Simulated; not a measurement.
AlN:
```
CELL_PARAMETERS angstrom
      5.29389     0.00000     0.00000
      0.00000     5.29389     0.00000
      0.00000     0.00000     3.10871
ATOMIC_POSITIONS crystal
  Al 0.32286 0.67714 0.00000
  Al 0.67714 0.32286 0.00000
  Al 0.82286 0.82286 0.50000
  Al 0.17714 0.17714 0.50000
  N  0.31530 0.31530 0.00000
  N  0.68470 0.68470 0.00000
  N  0.18470 0.81530 0.50000
  N  0.81530 0.18470 0.50000
```

Relaxed with PBEsol. Special points in fractions of this cell's reciprocal vectors: Γ (0.000, 0.000, 0.000); X (0.000, 0.500, 0.000); M (0.500, 0.500, 0.000); Z (0.000, 0.000, 0.500); R (0.000, 0.500, 0.500); A (0.500, 0.500, 0.500).

Q: List the band energies nearest the valence-band maximum at these points for DFT-PBEsol with PAW potentials.

A: In eV from the valence-band maximum; about four levels below and three above (degenerate sets whole), none deeper than 8.9 eV; points with the same levels are listed once.

```json
[
 {"k": "Γ", "below": "-0.50 -0.10 -0.10 -0.02", "above": "3.75 5.91 6.40"},
 {"k": "X", "below": "-0.64 -0.64 -0.62 -0.62", "above": "5.74 5.74 6.42 6.42"},
 {"k": "M", "below": "-1.06 -1.06 -0.96 -0.96", "above": "5.96 5.96 6.30 6.30"},
 {"k": "Z", "below": "-1.68 -1.68 -1.52 -1.52", "above": "5.90 5.90 7.67 7.67"},
 {"k": "R", "below": "-1.40 -1.40 -0.69 -0.69", "above": "6.18 6.18 6.64 6.64"},
 {"k": "A", "below": "-1.19 -1.19 -0.98 -0.98", "above": "5.11 5.11 5.62 5.62"}
]
```

Space group P4_2/mnm. The start of the workflow was typed in or built on a structure type; neither database checked (COD, Materials Project) lists it. It is not the phase usual at ambient conditions (space group No. 186, 216). Symmetry was held in the PBEsol relaxation; whether a distortion lowers the energy is not shown.

Potentials: the earlier of the program's two PAW sets. The files were generated under PBE; for other functionals the program regenerates the frozen cores, and for LDA and PBEsol the local potential too.
